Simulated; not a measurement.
TiO₂ (anatase), relaxed and computed with several functionals (plane waves, PAW). Much of their spread follows the volume that each gives.

```tsv
functional	V (Å³/atom)	B₀ by P(V) fit (GPa)
LDA	11.02	189
r²SCAN	11.40	?
PBEsol	11.31	179
PBE	11.66	171
```

**Question.** Fit a straight line to ln B₀ against ln V and predict the withheld value.

**Answer.** Least squares on the 3 shown rows: ln B₀ = -1.77 × ln V + (9.486), with a scatter of 0 %. For r²SCAN this gives 177. The run itself gave 188, outside the scatter: the line misses something about this case.

All cells were relaxed under the symmetry of their starts (and spin orders); stability against distortions was not tested throughout. Rows with no word on spin ran without spin polarisation.

Potentials: the later of the program's two PAW sets.

The program is a plane-wave DFT code.
